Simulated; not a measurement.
# As₃Ru and its competing phases

These are results of an electronic-structure code, DFT PBE, scalar-relativistic, plane waves, PAW, not measurements. All cells share a 420 eV cutoff and Γ-centred k meshes spaced at most about 0.3 Å⁻¹ (about 0.25 or finer for metals, 2π included). No spin polarisation.

Formation energies are uncorrected and refer to the elements' standard structures at the same level.

All energies are static (0 K, no zero-point motion). The reference form of As is held partly by dispersion forces, which this level lacks.

The competitors are the elements and 2 reference phases of this chemical system (from databases or known types: As2Ru, AsRu), relaxed at the same level; other known phases may be missing.

The candidate was reached from: TiCo3 type (Pm-3m).

```
As Ru
1.0
     4.09088    0.00000    0.00000
     0.00000    4.09088    0.00000
     0.00000    0.00000    4.09088
As Ru
3 1
Direct
  0.50000 0.50000 0.00000
  0.50000 0.00000 0.50000
  0.00000 0.50000 0.50000
  0.00000 0.00000 0.00000
```

The lowest competing mixture at this composition:

```csv
phase,space group,source,share of atoms,ΔE_f (eV/atom)
As,-,element,0.2500,-0.0010
As2Ru,Pnnm (No. 58),COD,0.7500,-0.383
```

The lowest database cell of As (-0.0010) lies slightly below the reference, hence the non-zero entry.

Question: What are the hull's energy here, the candidate's formation energy and its margin?

Answer: The hull lies at -0.287 eV/atom, the weighted sum of the last column. The candidate has 0.505 eV/atom, which is 0.79 eV/atom above it. The candidate matches no cell in the subsets of the Crystallography Open Database and the Materials Project at hand. The margin is far too high for a likely synthesis. It has the Cu3Au (L1_2) type.
